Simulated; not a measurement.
Input:

Input:
```yaml
crystal:
  lattice:
    - [0.0, 3.2547459781, 3.2547459781]
    - [3.2547459781, 0.0, 3.2547459781]
    - [3.2547459781, 3.2547459781, 0.0]
  atoms:
    - { symbol: Mg, position: [0.0, 0.0, 0.0] }
    - { symbol: Te, position: [0.75, 0.75, 0.75] }
kpoints:
  mp_grid: { grid: [7, 7, 7] }
basis: { xc_grid: 2 }
hamiltonian:
  xc: pbe
  pseudopotentials: { paw: { folder: ./paw }, kind: paw }
scf:
  occupations: { method: gaussian, width: 0.01 }
relax:
  f_tol: 0.01
  max_steps: 60
  cell: { stress_tol: 0.008 }
output: { eigenvalues: true }
```

Output (shortened):

```
Pseudopotential: Mg, paw, valence charge 10
Pseudopotential: Te, paw, valence charge 16
Functional definition: PBE
Crystal: 2 atoms, lattice volume = 68.957 Å³
Basis set: ecut = 420 eV, 1363 PW (Γ), exchange–correlation on 64×64×64 points (8 copies of the dense FFT grid, shifted against one another)
Bands: 17, of which v1, the nominal top of the filled ones, is band 13 counted from 1 (12 counted from 0)
Symmetry: 24 space group operations
Space group: F-43m (ITA 216), of the structure as read, at distance tolerance 4.1e-5 Å
k-points: 20 of 343 (time reversal used)
SCF iter   1: F=—  HF=-8905.625053 eV  |F-HF|=—  |Δ(HF+E_count)|=         —  Δρ=2.70e-2  dr2=3.52e-1  ethr=3.10e-3  ⟨swp⟩=7.2  Hψ=2123  notcnv=0
preconditioner: auto → none
SCF iter   2: F=—  HF=-8905.593136 eV  |F-HF|=—  |Δ(HF+E_count)|=   3.19e-2  Δρ=1.11e-2  dr2=6.51e-2  ethr=1.35e-3  ⟨swp⟩=2.8  Hψ=803  notcnv=0
SCF iter   3: F=—  HF=-8905.617295 eV  |F-HF|=—  |Δ(HF+E_count)|=   2.42e-2  Δρ=2.39e-3  dr2=3.33e-3  ethr=2.50e-4  ⟨swp⟩=2.9  Hψ=528  notcnv=0
SCF iter   4: F=—  HF=-8905.618079 eV  |F-HF|=—  |Δ(HF+E_count)|=   7.84e-4  Δρ=6.58e-4  dr2=2.34e-4  ethr=1.28e-5  ⟨swp⟩=3.1  Hψ=682  notcnv=0
SCF iter   5: F=—  HF=-8905.618152 eV  |F-HF|=—  |Δ(HF+E_count)|=   7.32e-5  Δρ=1.15e-4  dr2=5.99e-6  ethr=8.99e-7  ⟨swp⟩=2.0  Hψ=660  notcnv=0
SCF iter   6: F=—  HF=-8905.618160 eV  |F-HF|=—  |Δ(HF+E_count)|=   7.99e-6  Δρ=1.80e-5  dr2=1.36e-7  ethr=2.30e-8  ⟨swp⟩=2.1  Hψ=435  notcnv=0
SCF iter   7: F=-8905.618160 eV  HF=-8905.618160 eV  |F-HF|=1.32e-8  |Δ(HF+E_count)|=   1.15e-7  Δρ=3.95e-6  dr2=7.15e-9  ethr=3.85e-10  ⟨swp⟩=6.9  Hψ=1732  notcnv=0
SCF 1 converged in 7 iterations: F = -8905.618160 eV  dr2 = 7.15e-9
relax step   1: F+E_penalty+E_count = -8905.61816013 eV  Δ(F+E_penalty+E_count) = +0.000e0 eV  max|allowed force component| = 1.133e-16 eV/Å  Δτ_max = 0.0000 Å  P = -0.006 GPa  Ω = 68.957 Å³  (7 SCF iters, dr2 threshold 1.00e-7 eV, accepted)
Crystal: 2 atoms, lattice volume = 68.957 Å³
iter 1 solved again at ethr=3.82e-7 eV; its pass at ethr=3.10e-3 eV (dr2=9.92e-5 eV) is discarded
SCF iter   1: F=—  HF=-8905.618159 eV  |F-HF|=—  |Δ(HF+E_count)|=         —  Δρ=3.79e-6  dr2=5.64e-9  ethr=3.82e-7  ⟨swp⟩=3.2  Hψ=3075  notcnv=0
preconditioner: auto → none
SCF iter   2: F=—  HF=-8905.618160 eV  |F-HF|=—  |Δ(HF+E_count)|=   1.32e-6  Δρ=2.43e-6  dr2=3.03e-9  ethr=2.17e-11  ⟨swp⟩=3.1  Hψ=844  notcnv=0
SCF iter   3: F=—  HF=-8905.618160 eV  |F-HF|=—  |Δ(HF+E_count)|=   4.36e-9  Δρ=7.59e-7  dr2=3.22e-10  ethr=1.16e-11  ⟨swp⟩=2.0  Hψ=600  notcnv=0
SCF iter   4: F=—  HF=-8905.618160 eV  |F-HF|=—  |Δ(HF+E_count)|=  7.79e-10  Δρ=2.99e-7  dr2=5.09e-11  ethr=1.24e-12  ⟨swp⟩=3.0  Hψ=673  notcnv=0
SCF iter   5: F=—  HF=-8905.618160 eV  |F-HF|=—  |Δ(HF+E_count)|=  1.64e-11  Δρ=1.71e-7  dr2=2.05e-11  ethr=1.96e-13 (applied; sched 1.00e-12)  ⟨swp⟩=2.0  Hψ=520  notcnv=0
SCF iter   6: F=—  HF=-8905.618160 eV  |F-HF|=—  |Δ(HF+E_count)|=  1.09e-11  Δρ=5.88e-8  dr2=1.48e-12  ethr=7.88e-14 (applied; sched 1.00e-12)  ⟨swp⟩=2.5  Hψ=508  notcnv=0
SCF iter   7: F=-8905.618160 eV  HF=-8905.618160 eV  |F-HF|=1.82e-12  |Δ(HF+E_count)|=  5.46e-12  Δρ=1.38e-8  dr2=8.55e-14  ethr=1.00e-12  ⟨swp⟩=5.3  Hψ=1375  notcnv=0
SCF 2 converged in 7 iterations: F = -8905.618160 eV  dr2 = 8.55e-14
relax step   2: F+E_penalty+E_count = -8905.61816013 eV  Δ(F+E_penalty+E_count) = -2.503e-9 eV  max|allowed force component| = 1.087e-16 eV/Å  Δτ_max = 0.0000 Å  P = -0.006 GPa  Ω = 68.957 Å³  stress off target by 6.44e-3 GPa  SCF on the basis re-selected at …
basis re-selected at this cell: Δ(F+E_penalty+E_count) = -2.503e-9 eV, ΔP =  0.000 GPa vs the last step
the relaxation is at rest under the 24 symmetry operations that the run kept from its start: a minimum is not shown …
SCF converged after 7 iterations
Free energy (F): -8905.618160 eV
Harris-Foulkes:  -8905.618160 eV  (|F-HF|=1.82e-12)
Internal energy: -8905.618160 eV  (E = F + TS)
E sigma→0 (E₀):  -8905.618160 eV
Fermi energy:    5.241624 eV
--- Per-component energies (eV) ---
  E_band       = -673.763468
  E_kinetic    = 242.100427
  E_local      = -3797.515073  (includes V_loc(G=0)·N_el)
  E_nonlocal   = 262.982058
  E_hartree    = 1600.116483
  E_xc         = -148.020567
  E_vxc        = -134.960729  (∫ρ·V_xc dr)
  E_paw        = -4976.140791  (= ΣΔE_a)
  E_vpaw       = -446.603058  (= ΣTr[D̂ρ^β])
  E_aug_tail   = -0.000066  (compensation charges beyond the density's cutoff)
  E_ewald      = -2089.140630
  E_smearing   =  0.000000  (= −TS)
  E_closure    = 0.000000  (closes the sum)
  Σ components = -8905.618160   (vs F -8905.618160, Δ=0.00e0)
  [band-id]    e_kinetic+e_local+e_nonlocal+2·e_hartree+e_vxc+e_vpaw+e_augmentation_tail = -673.763476   (vs E_band -673.763468, Δ=-8.00e-6)
--- Forces (eV/Å), atoms counted from 1 ---
  atom   1  Mg     0.00000000     0.00000000     0.00000000
  atom   2  Te     0.00000000     0.00000000     0.00000000
  max |Σ_I F_I| component: 7.86e-17 eV/Å
--- Stress (GPa, compression-positive) ---
       -0.006442       0.000000       0.000000
        0.000000      -0.006442       0.000000
        0.000000       0.000000      -0.006442
  P = ⅓ Tr σ = -0.0064 GPa (-0.064 kbar)
--- Band table (eV; the first three rows and the last of 20) ---
  k-point 0: bands = ["-71.0394", "-37.7939", "-37.7939", "-37.7939", "-30.9746", "-30.9746", "-30.9746", "-30.9674", "-30.9674", "-6.0332", "4.0784", "4.0784", "4.0784", "6.4048", "9.5201", "9.5201", "9.5201"]
  k-point 1: bands = ["-71.0394", "-37.7939", "-37.7939", "-37.7939", "-30.9746", "-30.9745", "-30.9745", "-30.9674", "-30.9674", "-5.9410", "3.1476", "3.9912", "3.9912", "7.1607", "9.4757", "9.7237", "9.7237"]
  k-point 2: bands = ["-71.0394", "-37.7940", "-37.7939", "-37.7939", "-30.9747", "-30.9744", "-30.9744", "-30.9673", "-30.9673", "-5.7143", "1.8582", "3.8156", "3.8156", "7.4403", "9.8274", "9.8274", "10.4357"]
  k-point 19: bands = ["-71.0394", "-37.7940", "-37.7940", "-37.7939", "-30.9748", "-30.9744", "-30.9740", "-30.9674", "-30.9672", "-5.2955", "1.4282", "2.1977", "2.9272", "8.2843", "9.5683", "10.5210", "10.9501"]
--- Relaxed structure (1 steps of the walk, 1 accepted, 1 SCFs on fresh bases) ---
  F+E_penalty+E_count = -8905.61816013 eV   max|allowed force component| = 1.087e-16 eV/Å   (the final SCF, on the basis selected at the relaxed cell)
  cell:  # Å, volume = 68.9575 Å³
    - [0.0, 3.2547459781, 3.2547459781]
    - [3.2547459781, 0.0, 3.2547459781]
    - [3.2547459781, 3.2547459781, 0.0]
  atoms:
    - { symbol: Mg, position: [0.0, 0.0, 0.0] }
    - { symbol: Te, position: [0.75, 0.75, 0.75] }
```

Cost: around 11 core-seconds (rough) on shared cores.

The cell was relaxed with PBE under the symmetry of its start. Spin–orbit coupling is left out wherever it is not named.

Potentials: the earlier of the program's two PAW sets.

The program is a plane-wave DFT code.
